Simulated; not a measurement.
Task: Each is relaxed and computed with an electronic-structure code at the PBEsol level (PAW). Which is the only metal?
A) Si2Ni, fluorite or antifluorite type
B) Si3N4, I-43d (N on 16c, Si on 12b)
C) SiCO4, I-4 (Si on 2a, C on 2c, O on 8g)
D) SiO2, P4_2/nmc (Si on 2a, O on 4d)

Result: A, Si2Ni, fluorite or antifluorite type. Si2Ni: metal; SiCO4: gap 6.96 eV (indirect); Si3N4: gap 3.95 eV (indirect); SiO2: gap 5.04 eV (indirect). Constructed cells (a structure type filled with these elements, in neither database checked): SiO2, P4_2/nmc (Si on 2a, O on 4d). Typed or built starts, not in the databases checked: SiCO4, I-4 (Si on 2a, C on 2c, O on 8g). Not the usual ambient phase: Si3N4, I-43d (N on 16c, Si on 12b); SiO2, P4_2/nmc (Si on 2a, O on 4d). All cells were relaxed under the symmetry of their starts (and spin orders); stability against distortions was not tested throughout. Rows with no word on spin ran without spin polarisation.

Potentials: the earlier of the program's two PAW sets. The files were generated under PBE; for other functionals the program regenerates the frozen cores, and for LDA and PBEsol the local potential too.
